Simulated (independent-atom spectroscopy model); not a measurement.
## Photoelectron survey of TaCr₂

Material: TaCr₂, density 11.176 g/cm³ (from a cell in the Crystallography Open Database). Simulated survey. Each area is atoms × Dirac-Hartree-Slater cross section × dipole angular factor (unpolarised light) × TPP-2M mean free path, with flat transmission and tabulated elemental binding energies, so there are no chemical shifts. The TPP-2M gap parameter is set to 0, which shortens the paths if the solid is an insulator. At this photon energy non-dipole terms are ignored and TPP-2M is extrapolated. Listed are full shells bound by more than 14 eV, with kinetic energy above 150 eV and area above 1 % of the strongest (a doublet is listed only if both partners pass the cuts on binding and kinetic energy, and then whole if its stronger partner passes 1 %); Auger lines and the 2s levels of N, O and F are left out, and shallow levels are bands in real solids.

Conditions: photon energy 5414.7 eV, 54.7° between source and analyser.

Peaks as binding energy (eV) (assignment, relative intensity): 21.6 (Ta 4f7/2, 2.6), 23.5 (Ta 4f5/2, 2.1), 32.7 (Ta 5p3/2, 4.1), 42.2 (Ta 5p1/2, 2.4), 42.2 (Cr 3p, 3.3), 69.7 (Ta 5s, 2.5), 74.1 (Cr 3s, 4.5), 226.4 (Ta 4d5/2, 23.2), 237.9 (Ta 4d3/2, 17.2), 400.9 (Ta 4p3/2, 27.6), 463.4 (Ta 4p1/2, 15.0), 563.4 (Ta 4s, 12.5), 574.1 (Cr 2p3/2, 16.4), 583.8 (Cr 2p1/2, 8.7), 696.0 (Cr 2s, 29.4), 1735.0 (Ta 3d5/2, 100.0), 1793.0 (Ta 3d3/2, 72.6), 2194.0 (Ta 3p3/2, 86.1), 2469.0 (Ta 3p1/2, 41.9), 2708.0 (Ta 3s, 28.4).
